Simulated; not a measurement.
CdSe (wurtzite, space group No. 186) at seven volumes, PBE in a plane-wave PAW code, shape and atoms relaxed at each. One row is withheld.

```
V (Å³/atom)  P (GPa)  gap on the k-mesh (eV)
-----------  -------  ----------------------
27.075             ?                       ?
27.968          3.19                    0.68
28.860          1.46                    0.61
29.753          0.00                    0.54
30.645         -1.23                    0.48
31.538         -2.26                    0.42
32.431         -3.14                    0.36
```

**Question.** Fit the shown pressures and predict the withheld one.

**Answer.** P = (3/2)B₀(x^(7/2) − x^(5/2))[1 + (3/4)(B′ − 4)(x − 1)] with x = (V₀/V)^(2/3). Least squares on the six rows gives V₀ = 29.753 Å³/atom, B₀ = 44.6 GPa, B′ = 4.70. At V = 27.075, x = 1.0649 and P = 5.25 GPa. The run itself gave 5.25 GPa.

**Question.** Do the same for the gap.

**Answer.** A parabola in y = ln(V/V₀) gives E_g = 0.54 + (-2.2)y + (1)y² eV; at y = -0.0943 the fit, before its coefficients are rounded, gives 0.75 eV. The run gave 0.75 eV.

Space group P6_3mc (wurtzite). The cell was relaxed with PBE under the symmetry of its start; phonons on a q-mesh show no instability. Scalar-relativistic: spin–orbit coupling is off unless named, which matters more the heavier the elements.

Potentials: the later of the program's two PAW sets.
